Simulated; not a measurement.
One crystal and one scan (energy against volume) at two levels, PBEsol (plane waves to 420 eV, PAW, scalar-relativistic) and r2SCAN (plane waves to 500 eV, PAW, scalar-relativistic), each from its own relaxed cell and on its own mesh. The cell shown is that of PBEsol.

SiO$_{2}$ (space group P6_222)

```xyz
9
Lattice="5.0800 0.0000 0.0000 -2.5400 4.3994 0.0000 0.0000 0.0000 5.5589" Properties=species:S:1:pos:R:3 pbc="T T T"
Si    -1.2700     2.1997     3.7059
Si     2.5400     0.0000     0.0000
Si     1.2700     2.1997     1.8530
O      2.5400     2.5715     2.7794
O     -0.9570     3.4855     4.6324
O      1.5830     0.9140     0.9265
O      0.0000     1.8279     2.7794
O      3.4970     0.9140     4.6324
O      0.9570     3.4855     0.9265
```

Equation-of-state scan: isotropic scaling of the cell above, V₀ being its volume. The atoms relax within the cell's symmetry.

E stands for the smeared free energy. SiO2 was relaxed with its symmetry unable to fall. With the shape held, the modulus is that of even scaling; a crystal free to change shape is softer. Percentages come from the unrounded values.

Results of PBEsol:

| Property | Value |
|---|---|
| Lattice constant a (Å) | 5.080 |
| Lattice constant c (Å) | 5.559 |
| Relaxed volume (Å³/atom) | 13.80 |
| Band gap of the relaxed cell, no spin-orbit coupling (eV) | 5.55 |
| Bulk modulus at fixed cell shape B₀ (third-order Birch-Murnaghan fit) (GPa) | 135.3 |

Problem. What does r2SCAN give for the same quantities?

Solution. 
| quantity | r2SCAN | PBEsol − r2SCAN |
|---|---|---|
| Lattice constant a (Å) | 5.059 | +0.021 (+0.4 %) |
| Lattice constant c (Å) | 5.541 | +0.018 (+0.3 %) |
| Relaxed volume (Å³/atom) | 13.65 | +0.15 (+1.1 %) |
| Band gap of the relaxed cell, no spin-orbit coupling (eV) | 6.30 | -0.75 (-12 %) |
| Bulk modulus at fixed cell shape B₀ (third-order Birch-Murnaghan fit) (GPa) | 145.8 | -10.5 (-7.2 %) |

PBEsol gives the higher value for: lattice constant a; lattice constant c; relaxed volume. PBEsol gives the lower value for: band gap of the relaxed cell, no spin-orbit coupling; bulk modulus at fixed cell shape B₀. Neither level is exact: the differences show how much the result hangs on the functional.

(Under strain, the slope of the energy per volume gives the stress and its curvature an elastic modulus.)
